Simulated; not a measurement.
## Two inputs for Li2TiTe3O12

Cell: a Materials Project structure (computed, not necessarily an observed phase), atoms as given.

Space group P2 (No. 3); a = 5.0166, b = 8.4451, c = 5.2167 Å, β = 90.76°.

| site | Wyckoff | site symmetry | x | y | z |
| --- | --- | --- | --- | --- | --- |
| Li1 | 1b | 2 | 0.0000 | 0.6965 | 0.5000 |
| Li2 | 1d | 2 | 0.5000 | 0.8167 | 0.5000 |
| Ti | 1a | 2 | 0.0000 | 0.9067 | 0.0000 |
| Te4 | 1c | 2 | 0.5000 | 0.5890 | 0.0000 |
| Te5 | 1b | 2 | 0.0000 | 0.0799 | 0.5000 |
| Te6 | 1d | 2 | 0.5000 | 0.3897 | 0.5000 |
| O7 | 2e | 1 | 0.2595 | 0.7413 | 0.1385 |
| O8 | 2e | 1 | 0.2964 | 0.4189 | 0.1816 |
| O9 | 2e | 1 | 0.1956 | 0.0667 | 0.1909 |
| O10 | 2e | 1 | 0.7071 | 0.5690 | 0.3283 |
| O11 | 2e | 1 | 0.7979 | 0.9085 | 0.3277 |
| O12 | 2e | 1 | 0.7521 | 0.2430 | 0.3582 |

One atom of each set is listed.

Reference run. All values are calculated (DFT, PBE, plane waves and PAW, scalar-relativistic, 420 eV cutoff, Γ-centred 5×3×5 k-points, Fermi–Dirac smearing 0.02 eV), not measured.

Problem. The input is changed as follows: `hamiltonian.hubbard`: not typed → {sites: [{species: Ti, l: d, u_eff: 6.0}], double_counting: fll}. What happens to V_zz (10²¹ V/m²) and η?

Solution. 

```
site  V_zz reference  η reference  V_zz changed  η changed
 Li1            0.11         0.64          0.11       0.58
 Li2           -0.22         0.10         -0.22       0.10
  Ti           -2.63         0.46         -2.83       0.51
 Te4            7.06         0.25          6.87       0.22
 Te5          -16.40         0.15        -16.59       0.14
 Te6           -6.65         0.27         -6.67       0.27
  O7           12.99         0.34         13.50       0.35
  O8          -13.24         1.00        -13.28       0.99
  O9           11.75         0.27         12.17       0.38
 O10          -11.42         0.97        -11.43       0.97
 O11            8.25         0.18          8.59       0.47
 O12           16.17         0.54         16.16       0.54
```

The largest change of V_zz is on O7, from 12.99 to 13.50. The whole tensor moves most on O11, by 1.47 along its most changed direction. In per cent, |V_zz| changes by +8 on Ti, -3 to +1 on Te, 0 to +4 on O (all sites that start above 0.5). Where |V_zz| stays above 0.1, η moves most on O11, from 0.18 to 0.47. At these positions the changed run has forces up to 0.3 eV/Å, so its atoms aren't at their own equilibrium. SCF iterations: 10 and 13.

On the reference run: Without spin–orbit coupling the gradients at and beside Te can be off by some per cent, at some sites by more. With these PAW files V_zz is typically within 2 to 3 % of all-electron values, but misses above 10 % occur on Li.

Of two timed runs behind this (inputs of 18 atoms), the shorter needed 35 s of wall time and the longer 45 s, on one thread of AMD EPYC 9R45 (Zen 5). Launch command: `dft run input.yaml --threads 1 --pin off --max-ram 2560MiB --backend cpu --events-out ev --progress --plain --runs-dir out`. The hosts were shared with other jobs. The program was a development build.
